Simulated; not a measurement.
Relaxed candidate structures of Ta2Si:

**A**
```xyz
3
Lattice="2.7944 0.0000 0.0000 0.0000 2.7944 0.0000 0.0000 0.0000 6.5170" Properties=species:S:1:pos:R:3 pbc="T T T"
Si     1.3972     1.3972     3.2585
Ta     0.0000     0.0000     5.1618
Ta     0.0000     0.0000     1.3552
```

**B**
```xyz
6
Lattice="4.5553 0.0000 0.0000 -2.2776 3.9450 0.0000 0.0000 0.0000 5.3787" Properties=species:S:1:pos:R:3 pbc="T T T"
Si     0.0000     2.6300     1.3447
Si     2.2776     1.3150     4.0340
Ta     0.0000     0.0000     0.0000
Ta     0.0000     0.0000     2.6893
Ta     0.0000     2.6300     4.0340
Ta     2.2776     1.3150     1.3447
```

**C**
```cif
data_Si2Ta4
_chemical_formula_sum 'Si2 Ta4'
_space_group_name_H-M_alt 'P 1'
_space_group_IT_number 1
_cell_length_a 5.33525
_cell_length_b 6.17214
_cell_length_c 3.35863
_cell_angle_alpha 90.000
_cell_angle_beta 90.000
_cell_angle_gamma 90.000
loop_
_space_group_symop_operation_xyz
  'x, y, z'
loop_
_atom_site_label
_atom_site_type_symbol
_atom_site_fract_x
_atom_site_fract_y
_atom_site_fract_z
_atom_site_occupancy
Si1 Si 0.50000 0.50000 0.50000 1
Si2 Si 0.00000 0.00000 0.00000 1
Ta1 Ta 0.71091 0.85330 0.50000 1
Ta2 Ta 0.21091 0.64670 0.00000 1
Ta3 Ta 0.78909 0.35330 0.00000 1
Ta4 Ta 0.28909 0.14670 0.50000 1
```

**D**
```
Ta2Si
1.0
   -3.08316     3.08316     2.52640
    3.08316    -3.08316     2.52640
    3.08316     3.08316    -2.52640
Ta Si
4 2
Direct
  0.16359   0.66358   0.82717
  0.33642   0.16359   0.50000
  0.66358   0.83642   0.50000
  0.83642   0.33642   0.17283
  0.75000   0.75000   0.00000
  0.25000   0.25000   0.00000
```

Q: Order them by energy per atom (lowest first) at the level r2SCAN (plane waves to 500 eV, PAW, scalar-relativistic).

A: D (reference, the lowest among the structures calculated here), B (+0.39 eV/atom), C (+0.90 eV/atom), A (+0.93 eV/atom)

Probably no minimum, since a slightly shaken restart fell lower: P6₃/mmc, hP6, AFLOW prototype AB2_hP6_194_c_ad (B8_2, as in InNi2) (by 0.20 eV/atom, to Cmcm); Pnnm, oP6, AFLOW prototype AB2_oP6_58_a_g (as in Fe2C) (by 0.61 eV/atom, to Cmcm). Each run could gain symmetry but not lose that of its start, so entries can be saddle points. D has the CuAl2 type (C16, I4/mcm), which is the known structure of Ta2Si. A, B and C are hypothetical cells. Static energies at zero pressure. No spin polarisation in the result.
